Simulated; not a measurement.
Q: Name crystals whose computed values (the unnamed program at the HSE06 level (PAW)) fall in these windows: B₀ by P(V) fit (GPa) 16 to 22; gap (eV) 0.57 to 0.77.

A: 

```json
[
 {"crystal": "GeSe, Pnma (Ge on 4c, Se on 4c)", "B₀ by P(V) fit (GPa)": "18.6", "gap (eV)": "0.70"}
]
```
Others may fit too.

This GeSe is a hypothetical polymorph relaxed from an MnP-type start, not the layered GeS-type structure of real GeSe, which has the same space group and sites. The cell was relaxed under the symmetry of its start. Scalar-relativistic: spin–orbit coupling is off unless named, which matters more the heavier the elements.

Potentials: the later of the program's two PAW sets.
